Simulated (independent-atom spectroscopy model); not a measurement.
## Angle-resolved photoemission from 1.6 nm B₄C on SrTiO₃

Model calculation of the angle-resolved photoelectron peak ratio of a uniform film on a substrate, with effective attenuation lengths from TPP-2M inelastic mean free paths (nominal band gaps) corrected for elastic scattering by the single-scattering albedo, Dirac-Hartree-Slater cross sections, magic-angle geometry in the dipole approximation. Angles are from the surface normal. Film B₄C (2.48 g/cm³) on SrTiO₃ (5.12 g/cm³), photon energy 9251.7 eV, peaks B 1s (film) and Ti 1s (substrate).

Attenuation lengths: 15.3 nm for the film peak in the film, 8.04 nm for the substrate peak in the film and 5.83 nm in the substrate.

The ratio is R = R∞·[1 − exp(−d/(L_f cos θ))]/exp(−d/(L_s cos θ)), with L_f and L_s the first two lengths and R∞ = 0.03823 the ratio of the bulk signals, which holds the third.

| emission angle (°) | film/substrate ratio |
| --- | --- |
| 0 | 0.00463 |
| 10 | 0.00471 |
| 20 | 0.00498 |
| 30 | 0.00547 |
| 40 | 0.00633 |
| 45 | 0.00697 |
| 50 | 0.00782 |
| 55 | 0.00902 |
